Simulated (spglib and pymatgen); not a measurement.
Film: CeS, Fm-3m (No. 225), a = b = c = 5.6832 Å, α = β = γ = 90.00°.

Substrate: InP, F-43m (No. 216), a = b = c = 5.9039 Å, α = β = γ = 90.00°; face (001).

### Question
How well do low-index faces of CeS match InP (001)? Give a small common cell within about 3 % in length and 1 % in angle.

### Answer
One answer among several that fit: lattice matching after Zur and McGill, cells up to 250 Å², about 3 % in length and 1 % in angle, strain as put on the film; geometry alone, chemistry at the interface ignored.

```tsv
film face	film meshes	substrate meshes	area (Å²)	side 1 (Å)	side 2 (Å)	angle (°)	strain 1 (%)	strain 2 (%)
(001)	9	8	139.4	11.81	11.81	90.0	-2.1	-2.1
(110)	none	–	–	–	–	–	–	–
(111)	15	12	209.1	11.81	18.67	71.6	-2.1	+1.4
(211)	none	–	–	–	–	–	–	–
```

InP: Coordinates from mp-20351 of the Materials Project (computed, not measured).

The structure is the DFT-relaxed one (GGA, GGA+U or r2SCAN) of Materials Project entry mp-1096. Worked out with spglib and pymatgen to 0.01 Å.
